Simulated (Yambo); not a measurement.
```
CELL_PARAMETERS angstrom
      2.54266     0.00000     0.00000
     -1.27133     2.20200     0.00000
      0.00000     0.00000    13.00000
ATOMIC_POSITIONS crystal
  B  0.00000 0.00000 0.00000
  N  0.33333 0.66667 0.00000
```

Response from Yambo on norm-conserving PBEsol (Quantum ESPRESSO, 84 Ry, scalar-relativistic) bands: 30×30×1 mesh, 16 bands, 2 Ry local-field block, 0.2 eV broadening.

Question: Give the static in-plane polarisability without and with local fields.

Answer: 
```tsv
field along	α(0), independent particles (Å)	α(0), RPA with local fields (Å)	screening length 2πα (Å)
x	1.03	1.02	6.4
```
Electronic (clamped-ion) response only. PBEsol gaps are usually too small, which raises these values. Convergence of the RPA response with its 30×30×1 mesh was not tested.

Geometry strained from the cell relaxed with PBEsol, atoms relaxed again.
